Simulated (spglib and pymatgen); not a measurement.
Space group P6/mmm (No. 191); a = b = 3.1327 Å, c = 3.4792 Å, α = β = 90.00°, γ = 120.00°

```
atom  site  symmetry       x       y       z
----  ----  --------  ------  ------  ------
Hf      1a     6/mmm  0.0000  0.0000  0.0000
B       2d      -6m2  0.3333  0.6667  0.5000
```

**Question.** Expand the sites to the full conventional cell.

**Answer.** 3 atoms, in fractional coordinates:

```
atom       x       y       z
----  ------  ------  ------
Hf    0.0000  0.0000  0.0000
B     0.3333  0.6667  0.5000
B     0.6667  0.3333  0.5000
```

The structure is the DFT-relaxed one (GGA, GGA+U or r2SCAN) of Materials Project entry mp-1994. (spglib and pymatgen; tolerance 0.01 Å.)
